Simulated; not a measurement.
Starting cell, Mg$_{3}$Sb$_{2}$ (A-La2O3 type, space group P-3m1):

```
Mg3Sb2
1.0
    4.59592     0.00000     0.00000
   -2.29796     3.98018     0.00000
    0.00000     0.00000     7.27158
Sb Mg
2 3
Cartesian
  0.00000   2.65345   1.64194
  2.29796   1.32673   5.62964
  0.00000   0.00000   0.00000
  0.00000   2.65345   4.59831
  2.29796   1.32673   2.67327
```

Scan: atom 1 (Sb, nearest neighbour Mg at 2.847 Å; its periodic images, 4.6 Å or more away, move with it) is displaced along Cartesian x, direction (1.000, 0.000, 0.000) in Cartesian axes, by s. The other atoms stay.

Computed with PBE (plane waves to 420 eV, PAW, scalar-relativistic). k mesh 10×10×5 (Γ-centred), Fermi-Dirac smearing 0.05 eV. The energy includes the smearing's −TS. Mg3Sb2 was relaxed with its symmetry unable to fall. Spin-orbit coupling is left out, though Sb is heavy. ΔE is measured from the undisplaced structure.

```tsv
s (Å)	ΔE (meV/cell)
-0.850	1904
-0.680	1120
-0.510	580
-0.340	withheld
-0.170	57
0.000	0
0.170	57
0.340	withheld
0.510	580
0.680	1120
0.850	1904
```

Task: Fit an even polynomial form (powers 2, 4, 6) to the given rows and predict ΔE at s = -0.340.

Result: Least squares on the 9 given rows: ΔE = (1947)·s² + (1161)·s⁴ + (-288.2)·s⁶, in meV/cell with s in Å; root-mean-square residual 0.1 meV/cell. At -0.340 the fit gives 240 meV/cell; the calculation gives 241 meV/cell, so the interpolation is off by -1 (-0.4 %). The quadratic term alone would give 225 meV/cell.

(A displaced cell: forces are minus the slopes of the energy, force constants its curvatures, and phonons follow from these.)
